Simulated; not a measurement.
Input file for the program:

Input:
```yaml
crystal:
  lattice:
    - [-1.6502731461, 1.6502731461, 1.6502731461]
    - [1.6502731461, -1.6502731461, 1.6502731461]
    - [1.6502731461, 1.6502731461, -1.6502731461]
  atoms:
    - { symbol: Nb, position: [0.0, 0.0, 0.0] }
kpoints:
  mp_grid: { grid: [17, 17, 17] }
hamiltonian:
  xc: r2scan
  dispersion: d4
  pseudopotentials: { kind: paw }
scf:
  occupations: { method: gaussian, width: 0.1 }
relax:
  f_tol: 0.002
  max_steps: 60
  cell: { stress_tol: 0.015 }
output: { eigenvalues: true }
```

Output (shortened):

```
Pseudopotential: Nb, paw, valence charge 13
Functional definition: r2SCAN
Crystal: 1 atoms, lattice volume = 17.977 Å³
Basis set: ecut = 500 eV, 459 PW (Γ), exchange–correlation on 96×96×96 points (64 copies of the dense FFT grid, shifted against one another)
Bands: 11, of which v1, the nominal top of the filled ones, is band 7 counted from 1 (6 counted from 0)
Symmetry: 48 space group operations
Space group: Im-3m (ITA 229), of the structure as read, at distance tolerance 2.6e-5 Å
k-points: 165 of 4913
SCF iter   1: F=—  HF=-4563.743848 eV  |F-HF|=—  |Δ(HF+E_count)|=         —  Δρ=1.04e-2  dr2=1.54e-2  dr2_τ=9.67e-3  ethr=1.77e-3  ⟨swp⟩=5.1  Hψ=11073  notcnv=0
preconditioner: auto → none
SCF iter   2: F=—  HF=-4563.740952 eV  |F-HF|=—  |Δ(HF+E_count)|=   2.90e-3  Δρ=3.46e-3  dr2=6.55e-4  dr2_τ=5.87e-4  ethr=1.19e-4  ⟨swp⟩=2.9  Hψ=4419  notcnv=0
SCF iter   3: F=—  HF=-4563.741281 eV  |F-HF|=—  |Δ(HF+E_count)|=   3.28e-4  Δρ=1.37e-3  dr2=9.49e-5  dr2_τ=1.85e-5  ethr=5.04e-6  ⟨swp⟩=1.7  Hψ=2194  notcnv=0
SCF iter   4: F=—  HF=-4563.741365 eV  |F-HF|=—  |Δ(HF+E_count)|=   8.40e-5  Δρ=7.80e-5  dr2=5.57e-7  dr2_τ=5.98e-8  ethr=7.30e-7  ⟨swp⟩=2.7  Hψ=2665  notcnv=0
iter 5 did not close the SCF: its close was put off for the readings that it lacked (scf_convergence_deferred on its scf_iter line)
SCF iter   5: F=-4563.741365 eV  HF=-4563.741365 eV  |F-HF|=1.28e-8  |Δ(HF+E_count)|=   2.67e-7  Δρ=2.48e-5  dr2=5.94e-8  dr2_τ=3.35e-8  ethr=4.28e-9  ⟨swp⟩=2.0  Hψ=2833  notcnv=0
SCF iter   6: F=-4563.741365 eV  HF=-4563.741365 eV  |F-HF|=1.00e-9  |Δ(HF+E_count)|=   1.14e-9  Δρ=5.34e-6  dr2=2.77e-9  dr2_τ=2.56e-10  ethr=4.57e-10  ⟨swp⟩=3.0  Hψ=7074  notcnv=0
SCF 1 converged in 6 iterations: F = -4563.741365 eV  dr2 = 2.77e-9
relax step   1: F+E_penalty+E_count = -4563.74136486 eV  Δ(F+E_penalty+E_count) = +0.000e0 eV  max|allowed force component| = 0.000e0 eV/Å  Δτ_max = 0.0000 Å  P = -0.639 GPa  Ω = 17.977 Å³  (6 SCF iters, dr2 threshold 1.00e-7 eV, accepted)
Crystal: 1 atoms, lattice volume = 17.753 Å³
Basis set: ecut = 500 eV, 429 PW (Γ), exchange–correlation on 96×96×96 points (64 copies of the dense FFT grid, shifted against one another)
iter 1 solved again at ethr=3.55e-8 eV; its pass at ethr=3.10e-3 eV (dr2=4.62e-6 eV) is discarded
SCF iter   1: F=—  HF=-4563.737286 eV  |F-HF|=—  |Δ(HF+E_count)|=         —  Δρ=2.35e-4  dr2=5.02e-6  dr2_τ=2.17e-3  ethr=3.55e-8  ⟨swp⟩=3.2  Hψ=14456  notcnv=0
preconditioner: auto → none
SCF iter   2: F=—  HF=-4563.740847 eV  |F-HF|=—  |Δ(HF+E_count)|=   3.56e-3  Δρ=3.10e-4  dr2=6.48e-6  dr2_τ=1.18e-6  ethr=3.55e-8  ⟨swp⟩=3.6  Hψ=3667  notcnv=0
SCF iter   3: F=—  HF=-4563.740859 eV  |F-HF|=—  |Δ(HF+E_count)|=   1.18e-5  Δρ=1.38e-4  dr2=1.22e-6  dr2_τ=2.98e-7  ethr=3.55e-8  ⟨swp⟩=3.0  Hψ=2904  notcnv=0
SCF iter   4: F=—  HF=-4563.740861 eV  |F-HF|=—  |Δ(HF+E_count)|=   2.39e-6  Δρ=5.91e-5  dr2=3.00e-7  dr2_τ=7.59e-8  ethr=9.35e-9  ⟨swp⟩=2.0  Hψ=2618  notcnv=0
SCF iter   5: F=-4563.740861 eV  HF=-4563.740861 eV  |F-HF|=3.50e-8  |Δ(HF+E_count)|=   2.08e-7  Δρ=1.68e-5  dr2=2.09e-8  dr2_τ=3.55e-9  ethr=7.69e-10  ⟨swp⟩=2.0  Hψ=6432  notcnv=0
SCF 2 converged in 5 iterations: F = -4563.740861 eV  dr2 = 2.09e-8
relax step   2: F+E_penalty+E_count = -4563.74086137 eV  Δ(F+E_penalty+E_count) = +5.035e-4 eV  max|allowed force component| = 0.000e0 eV/Å  Δτ_max = 0.0000 Å  P = +1.575 GPa  Ω = 17.753 Å³  energy of the carried Pulay correction = +1.358e-4 eV  (5 SCF iters, …
Crystal: 1 atoms, lattice volume = 17.912 Å³
iter 1 solved again at ethr=2.15e-8 eV; its pass at ethr=3.10e-3 eV (dr2=2.80e-6 eV) is discarded
SCF iter   1: F=—  HF=-4563.739682 eV  |F-HF|=—  |Δ(HF+E_count)|=         —  Δρ=1.66e-4  dr2=2.49e-6  dr2_τ=1.10e-3  ethr=2.15e-8  ⟨swp⟩=3.2  Hψ=14243  notcnv=0
preconditioner: auto → none
SCF iter   2: F=—  HF=-4563.741530 eV  |F-HF|=—  |Δ(HF+E_count)|=   1.85e-3  Δρ=2.22e-4  dr2=3.59e-6  dr2_τ=5.78e-7  ethr=1.92e-8  ⟨swp⟩=3.4  Hψ=3582  notcnv=0
SCF iter   3: F=—  HF=-4563.741536 eV  |F-HF|=—  |Δ(HF+E_count)|=   6.05e-6  Δρ=9.13e-5  dr2=5.46e-7  dr2_τ=1.66e-7  ethr=1.92e-8  ⟨swp⟩=3.0  Hψ=2898  notcnv=0
SCF iter   4: F=—  HF=-4563.741537 eV  |F-HF|=—  |Δ(HF+E_count)|=   5.76e-7  Δρ=4.19e-5  dr2=1.50e-7  dr2_τ=4.09e-8  ethr=4.20e-9  ⟨swp⟩=2.0  Hψ=2610  notcnv=0
SCF iter   5: F=—  HF=-4563.741537 eV  |F-HF|=—  |Δ(HF+E_count)|=   1.06e-7  Δρ=9.09e-6  dr2=6.13e-9  dr2_τ=9.90e-10  ethr=1.16e-9  ⟨swp⟩=3.0  Hψ=2890  notcnv=0
SCF iter   6: F=—  HF=-4563.741537 eV  |F-HF|=—  |Δ(HF+E_count)|=   9.33e-9  Δρ=3.52e-6  dr2=1.02e-9  dr2_τ=1.38e-10  ethr=4.71e-11  ⟨swp⟩=3.0  Hψ=2937  notcnv=0
SCF iter   7: F=—  HF=-4563.741537 eV  |F-HF|=—  |Δ(HF+E_count)|=  9.29e-10  Δρ=2.04e-6  dr2=3.45e-10  dr2_τ=4.75e-11  ethr=7.82e-12  ⟨swp⟩=2.0  Hψ=2148  notcnv=0
SCF iter   8: F=—  HF=-4563.741537 eV  |F-HF|=—  |Δ(HF+E_count)|=  4.25e-10  Δρ=7.02e-7  dr2=4.06e-11  dr2_τ=5.49e-12  ethr=2.65e-12  ⟨swp⟩=2.6  Hψ=2664  notcnv=0
SCF iter   9: F=-4563.741537 eV  HF=-4563.741537 eV  |F-HF|=9.09e-13  |Δ(HF+E_count)|=  5.28e-11  Δρ=9.39e-8  dr2=7.15e-13  dr2_τ=8.93e-14  ethr=1.00e-12  ⟨swp⟩=3.0  Hψ=7512  notcnv=0
SCF 3 converged in 9 iterations: F = -4563.741537 eV  dr2 = 7.15e-13
relax step   3: F+E_penalty+E_count = -4563.74153677 eV  Δ(F+E_penalty+E_count) = -1.719e-4 eV  max|allowed force component| = 0.000e0 eV/Å  Δτ_max = 0.0000 Å  P = -0.008 GPa  Ω = 17.912 Å³  energy of the carried Pulay correction = +3.937e-5 eV  (9 SCF iters, accepted)
Crystal: 1 atoms, lattice volume = 17.912 Å³
iter 1 solved again at ethr=5.64e-9 eV; its pass at ethr=3.10e-3 eV (dr2=7.34e-7 eV) is discarded
SCF iter   1: F=—  HF=-4563.741504 eV  |F-HF|=—  |Δ(HF+E_count)|=         —  Δρ=1.02e-5  dr2=2.03e-9  dr2_τ=2.29e-8  ethr=5.64e-9  ⟨swp⟩=3.8  Hψ=16925  notcnv=0
preconditioner: auto → none
SCF iter   2: F=—  HF=-4563.741504 eV  |F-HF|=—  |Δ(HF+E_count)|=   5.24e-9  Δρ=5.10e-6  dr2=4.97e-10  dr2_τ=6.84e-10  ethr=1.56e-11  ⟨swp⟩=2.6  Hψ=2868  notcnv=0
SCF iter   3: F=—  HF=-4563.741504 eV  |F-HF|=—  |Δ(HF+E_count)|=  6.85e-10  Δρ=2.07e-7  dr2=4.36e-12  dr2_τ=2.49e-12  ethr=3.82e-12  ⟨swp⟩=2.0  Hψ=2880  notcnv=0
SCF iter   4: F=-4563.741504 eV  HF=-4563.741504 eV  |F-HF|=3.64e-12  |Δ(HF+E_count)|=  1.82e-12  Δρ=7.80e-8  dr2=2.05e-13  dr2_τ=2.23e-13  ethr=1.00e-12  ⟨swp⟩=4.9  Hψ=6038  notcnv=0
SCF 4 converged in 4 iterations: F = -4563.741504 eV  dr2 = 2.05e-13
relax step   4: F+E_penalty+E_count = -4563.74150403 eV  Δ(F+E_penalty+E_count) = +3.274e-5 eV  max|allowed force component| = 0.000e0 eV/Å  Δτ_max = 0.0000 Å  P = -0.009 GPa  Ω = 17.912 Å³  stress off target by 9.26e-3 GPa  SCF on the basis re-selected at …
basis re-selected at this cell: Δ(F+E_penalty+E_count) = +3.274e-5 eV, ΔP = -0.001 GPa vs the last step
SCF converged after 4 iterations
Stability not checked: this state was not tested for a lower state beside it, because too few of the mixer's solves of this state at the end of the SCF gave a …
Free energy (F): -4563.741504 eV
Harris-Foulkes:  -4563.741504 eV  (|F-HF|=3.64e-12)
Internal energy: -4563.734523 eV  (E = F + TS)
E sigma→0 (E₀):  -4563.738013 eV
Entropy (-TS):   -0.006981 eV (-6.981 meV/atom)
Fermi energy:    17.838924 eV
--- Per-component energies (eV) ---
  E_band       = -76.812647
  E_kinetic    = 394.470789
  E_local      = -687.747715  (includes V_loc(G=0)·N_el)
  E_nonlocal   = 119.550808
  E_hartree    = 213.648278
  E_xc         = -169.815554
  E_vxc        = -237.014515  (∫ρ·V_xc dr)
  E_paw        = -3090.278558  (= ΣΔE_a)
  E_vpaw       = -108.317238  (= ΣTr[D̂ρ^β])
  E_aug_tail   = 0.000004  (compensation charges beyond the density's cutoff)
  E_vtau       = 14.948665  (kinetic-family band-sum trace: ∫τ·v_τ [+ j·A + Jᵃ·Aᵃ] dr)
  E_ewald      = -1343.260646
  E_disp       = -0.109498  (pairwise vdW)
  E_core_change = -0.192431  (= ΣΔE_core)
  E_smearing   = -0.006981  (= −TS)
  E_closure    =  0.000000  (closes the sum)
  Σ components = -4563.741504   (vs F -4563.741504, Δ=0.00e0)
  [band-id]    e_kinetic+e_local+e_nonlocal+2·e_hartree+e_vxc+e_vpaw+e_augmentation_tail+e_vtau = -76.812646   (vs E_band -76.812647, Δ=1.07e-6)
--- Forces (eV/Å), atoms counted from 1 ---
  atom   1  Nb     0.00000000     0.00000000     0.00000000
  max |Σ_I F_I| component: 0.0 eV/Å
--- Stress (GPa, compression-positive) ---
       -0.009259       0.000000       0.000000
        0.000000      -0.009259       0.000000
        0.000000       0.000000      -0.009259
  P = ⅓ Tr σ = -0.0093 GPa (-0.093 kbar)
--- Band table (eV; the first three rows and the last of 165) ---
  k-point 0: bands = ["-38.2875", "-12.8143", "-12.8143", "-12.8143", "11.5750", "18.2910", "18.2910", "18.2910", "21.4295", "21.4295", "32.6158"]
  k-point 1: bands = ["-38.2784", "-12.8680", "-12.8304", "-12.8147", "11.7264", "18.1955", "18.2668", "18.4344", "21.2794", "21.4283", "32.7408"]
  k-point 2: bands = ["-38.2522", "-13.0203", "-12.8762", "-12.8161", "12.1574", "17.9345", "18.1648", "18.8586", "20.9723", "21.4337", "33.0398"]
  k-point 164: bands = ["-37.8231", "-13.8139", "-13.8037", "-13.8037", "13.9655", "13.9898", "23.4524", "23.4524", "23.6804", "27.2200", "27.7951"]
--- Relaxed structure (3 steps of the walk, 2 accepted, 1 SCFs on fresh bases) ---
  F+E_penalty+E_count = -4563.74150403 eV   max|allowed force component| = 0.000e0 eV/Å   (the final SCF, on the basis selected at the relaxed cell)
  cell:  # Å, volume = 17.9120 Å³
    - [-1.648269177331311, 1.648269177331311, 1.648269177331311]
    - [1.648269177331311, -1.648269177331311, 1.648269177331311]
    - [1.648269177331311, 1.648269177331311, -1.648269177331311]
  atoms:
    - { symbol: Nb, position: [0.0, 0.0, 0.0] }
```

Cost: around 30 core-seconds (rough) on shared cores.

Symmetry was held in the r²SCAN+D4 relaxation. The run is not spin-polarised. The pairwise dispersion correction was not fitted to metals. Spin–orbit coupling is left out wherever it is not named.

Potentials: the later of the program's two PAW sets.

The program is a plane-wave DFT code.
